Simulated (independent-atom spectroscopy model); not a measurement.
## X-ray reflectivity of ZnSe / Ir / Nb₂O₅ / SrTiO₃

Calculated: specular X-ray reflectivity by Parratt recursion with Névot-Croce roughness and Henke factors; no beam divergence or background; θ is the grazing angle of incidence, not 2θ. Photon energy 17479.3 eV; layers from the top.

| layer | density (g/cm³) | thickness (nm) | roughness of its top (nm) |
| --- | --- | --- | --- |
| ZnSe | 4.61 | 43.2 | 0.3 |
| Ir | 21.37 | 25 | 0.68 |
| Nb₂O₅ | 3.99 | 15.7 | 0.89 |
| SrTiO₃ | 5.12 | substrate | 0.24 |

```tsv
θ (°)	log₁₀ R
0.06	-0.03
0.07	-0.03
0.08	-0.04
0.09	-0.05
0.1	-0.06
0.11	-0.07
0.12	-0.10
0.13	-0.16
0.14	-0.63
0.15	-0.41
0.16	-1.59
0.17	-0.46
0.18	-0.51
0.19	-0.84
0.2	-0.43
0.21	-0.44
0.22	-0.64
0.23	-0.49
0.24	-0.42
0.25	-0.56
0.26	-0.66
0.27	-0.60
0.28	-0.77
0.29	-1.13
0.3	-1.19
0.31	-1.18
0.32	-1.40
0.33	-1.62
0.34	-1.64
0.35	-1.51
0.36	-1.78
0.37	-2.14
0.38	-2.28
0.39	-1.87
0.4	-1.76
0.41	-2.16
0.42	-3.06
0.43	-2.90
0.44	-2.27
0.45	-2.08
0.46	-2.41
0.47	-2.72
0.48	-2.62
0.49	-2.72
0.5	-2.68
0.51	-3.00
0.52	-2.85
0.53	-2.54
0.54	-2.72
0.55	-3.50
```

The reflectivity stays below one half from 0.14° on. Away from its ends the grid shows 11 minima deeper than 0.02 in log₁₀ R, and log₁₀ R is -3.5 at 0.55°. Above the critical angle this step would barely resolve the fastest fringes.
